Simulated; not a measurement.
## Screening candidate structures of Ti₂C₅

Method: DFT PBE, scalar-relativistic, plane waves, PAW. The screen uses 420 eV, coarse Γ-centred meshes (up to 0.6 Å⁻¹ on the start cell), Gaussian smearing of 0.2 eV, tolerances of 0.08 eV/Å and 0.8 GPa and 16 steps at most, with the symmetry of each start kept. No spin polarisation. Energies are free energies per atom, good to about 0.1 eV/atom between metallic cells, end volumes are rough, and groups of ends are read at 0.1 Å.

The candidates are structure types from databases with the species swapped, cells proposed by chemical analogy and random cells on Wyckoff sites, with guessed sizes.

```csv
#,made from,sites,V start (Å³/atom)
1,random sites (P6/mmm),"Ti 2e; C 1a, 4h",14.9
2,random sites (R-3m),"Ti 6c; C 6c, 9e",12.9
3,random sites (R-3m),"Ti 3a, 3b; C 9d, 6c",13.1
4,Ga2Te5 cell (I4/m),"Ti 4d; C 8h, 2a",14.4
5,random sites (P6/mmm),"Ti 2e; C 3g, 1a, 1b",13.5
6,random sites (C2/m),"Ti 4g; C 2a, 4i, 2b, 2d",16.0
7,random sites (P4mm),"Ti 1a, 1a; C 4f, 1b",16.0
8,proposed by analogy (P-3m1),"Ti 2d; C 2c, 2d, 1a",11.3
9,Ta2O5 cell (C2),"Ti 4c; C 4c, 4c, 2b",11.5
10,random sites (P-6m2),"Ti 2g; C 1b, 2h, 2i",13.7
11,random sites (Immm),"Ti 4f; C 2d, 8l",16.3
12,random sites (P6/mmm),"Ti 2e; C 4h, 1b",14.9
13,Cu5Ge2 cell (R-3m),"Ti 6c; C 6c, 6c, 3a",12.7
14,random sites (P4/mmm),"Ti 1c, 1b; C 2f, 2e, 1a",14.8
15,random sites (P-6m2),"Ti 2i; C 2g, 1b, 2g",13.7
16,proposed by analogy (P-1),"Ti 2i; C 2i, 2i, 1b",11.3
17,random sites (R3m),"Ti 3a, 3a; C 9b, 3a, 3a",14.7
18,random sites (P6/mmm),"Ti 2e; C 2c, 3g",14.0
19,random sites (F-43m),"Ti 4d, 4a; C 16e, 4b",15.9
20,random sites (P4mm),"Ti 2c; C 4e, 1b",15.3
21,random sites (Cmmm),"Ti 2d, 2c; C 4j, 4g, 2a",12.9
22,random sites (F-43m),"Ti 4c, 4a; C 4b, 16e",13.0
23,Ta2O5 cell (P2/m),"Ti 2m; C 2n, 2m, 1c",16.3
24,proposed by analogy (R-3m),"Ti 6c; C 6c, 6c, 3b",11.3
25,random sites (Cmmm),"Ti 4h; C 8n, 2a",12.9
26,random sites (P6/mmm),"Ti 2e; C 3g, 2d",16.1
27,V2O5 cell (C2/m),"Ti 4i; C 2a, 4i, 4i",15.7
28,random sites (P4mm),"Ti 2c; C 4f, 1b",14.8
29,random sites (I4/mmm),"Ti 4c; C 8f, 2a",14.3
30,random sites (P4mm),"Ti 2c; C 2c, 2c, 1a",14.1
31,random sites (Amm2),"Ti 4e; C 8f, 2a",13.7
32,random sites (I4/mmm),"Ti 4c; C 8j, 2b",12.8
33,random sites (P-62m),"Ti 1a, 1b; C 2c, 3g",13.8
34,Rb2Te5 cell (C2/m),"Ti 4i; C 2a, 8j",14.4
35,proposed by analogy (P6_3/mmc),"Ti 4f; C 2a, 4f, 2b, 2d",11.3
36,random sites (C2/m),"Ti 4i; C 2d, 2a, 2c, 4h",15.2
37,proposed by analogy (P4/mmm),"Ti 1d, 1a; C 2g, 1c, 2h",11.4
38,Ta2O5 cell (Pmmm),"Ti 1d, 1a; C 2q, 1h, 1b, 1e",14.9
39,random sites (R-3m),"Ti 6c; C 6c, 6c, 3b",13.3
40,random sites (Fmm2),"Ti 8d; C 16e, 4a",15.8
41,random sites (P-1),"Ti 1h, 1g; C 1d, 2i, 1a, 1c",13.9
```

Question: Rank the ends, and say which starts fall together.

Answer: The lowest end has space group P-3m1 (No. 164) and 9.4 Å³/atom; only candidate 8 reaches it. The lowest start before relaxing, candidate 16, ends close behind. 1 other end lies within 0.1 eV/atom of it, so the top isn't resolved yet.

```
 #  E start (eV/atom)  E end (eV/atom)  end group  V end (Å³/atom)       finished  same end as
 8               0.43             0.00      P-3m1              9.4            yes            -
16               0.41             0.05       C2/m             10.1            yes            -
15               1.22             0.36      P-6m2             13.0            yes            -
34               2.34             0.42       C2/m              8.8            yes            -
 9               1.88             0.46         C2              9.9            yes            -
20               0.96             0.50       P4mm             10.6  stopped early            -
10               2.43             0.53      P-6m2              9.8  stopped early            -
27               2.36             0.54       C2/m              9.3  stopped early            -
41               2.96             0.54        P-1              9.3  stopped early            -
37               0.62             0.54     P4/mmm              9.9            yes            -
40               1.69             0.61       Fmmm             11.6            yes            -
 7               2.75             0.63     P4/mmm              9.9  stopped early            -
17               2.31             0.66        R3m              9.2  stopped early            -
11               2.21             0.68       Immm             10.3            yes            -
36               1.81             0.70       C2/m             11.9            yes            -
 3               2.16             0.77       R-3m              9.5            yes            -
25               1.72             0.83       Cmmm             12.0            yes            -
 4               2.57             0.85     I4/mmm              9.9            yes            -
31               2.77             0.91       Cmmm             11.6            yes            -
39               3.29             0.96       R-3m              9.3            yes            -
24               1.92             1.01       R-3m              7.9            yes            -
 1               2.80             1.05     P6/mmm             11.1            yes            -
18               2.15             1.09     P6/mmm              8.2            yes            -
 6               3.26             1.09       C2/m             12.0  stopped early            -
13               2.16             1.09       R-3m              9.9            yes            -
26               1.80             1.11     P6/mmm             13.9            yes            -
23               2.20             1.17       Cmmm             12.8            yes            -
30               2.75             1.20     P4/mmm             14.5            yes            -
 2               2.60             1.26       R-3m              9.9            yes            -
29               2.46             1.28     I4/mmm              8.8            yes            -
35               1.92             1.31   P6_3/mmc              7.9            yes            -
28               1.67             1.33       P4mm             12.7            yes            -
21               4.23             1.45       Cmmm             11.9            yes            -
38               2.21             1.46       Pmmm             13.2            yes            -
12               2.91             1.49     P6/mmm             10.3            yes            -
22               1.74             1.58      F-43m             11.1            yes            -
14               2.21             1.61     P4/mmm             10.2            yes            -
19               3.02             1.63      F-43m              8.4            yes            -
32               2.95             1.81     I4/mmm             16.2            yes            -
33               2.51             2.07     P6/mmm             12.8            yes            -
 5               2.79             2.49     P6/mmm             13.4            yes            -
```

Energies count from the lowest end; groups are read at 0.1 Å. Cells stopped early, at the step cap or the time limit, are upper bounds. Ends are matched loosely, so a merged end can be a slightly distorted copy, and ends listed apart can be strained forms of one structure.

The runs shown took about 45 CPU minutes on Intel(R) Xeon(R) Platinum 8259CL CPU @ 2.50GHz (Skylake/Cascade Lake), a shared host. Some types were kept out of the candidates beforehand, so the set may lack a known form.
